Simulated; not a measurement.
# Is this TePb2Se stable against decomposition?

Theory: DFT PBE, scalar-relativistic, plane waves, PAW. All cells share a 420 eV cutoff and Γ-centred k meshes spaced at most about 0.3 Å⁻¹ (2π included). No spin polarisation.

Formation energies are uncorrected and refer to the elements' standard structures at the same level.

Temperature and zero-point effects are left out. No dispersion correction is applied, so the spacing and binding between layers, chains or molecules are poorly described (TePb2Se Amm2). Spin–orbit coupling, which can matter for Pb and Te, is left out. The reference forms of Se and Te are held partly by dispersion forces, which this level lacks.

The competitors are the elements and 5 reference phases of this chemical system (from databases or known types: PbSe, TePb, TePb2Se, TeSe, TeSe2), relaxed at the same level; other known phases may be missing.

The candidate was reached from: Te/Se ordered on a cell of PbSe.

```
CELL_PARAMETERS angstrom
4.63858 0.00000 0.00000
0.00000 2.23116 6.37315
0.00000 -2.23116 6.37315
ATOMIC_POSITIONS crystal
Te 0.50000 0.12572 0.12572
Pb 0.50000 0.36625 0.36625
Pb 0.00000 0.64289 0.64289
Se 0.00000 0.86514 0.86514
```

The lowest competing mixture at this composition:

| phase | space group | source | share of atoms | ΔE_f (eV/atom) |
| --- | --- | --- | --- | --- |
| PbSe | Fm-3m (No. 225) | Materials Project | 0.5000 | -0.565 |
| TePb | Fm-3m (No. 225) | textbook type | 0.5000 | -0.408 |

Q: What are the hull's energy here, the candidate's formation energy and its margin?

A: The hull lies at -0.486 eV/atom, the weighted sum of the last column. The candidate has -0.415 eV/atom, which is 71 meV/atom above it. The candidate matches no cell in the subsets of the Crystallography Open Database and the Materials Project at hand. It is metastable at best. Shaken at random and relaxed again it fell by 45 meV/atom, so it probably isn't a firm minimum.
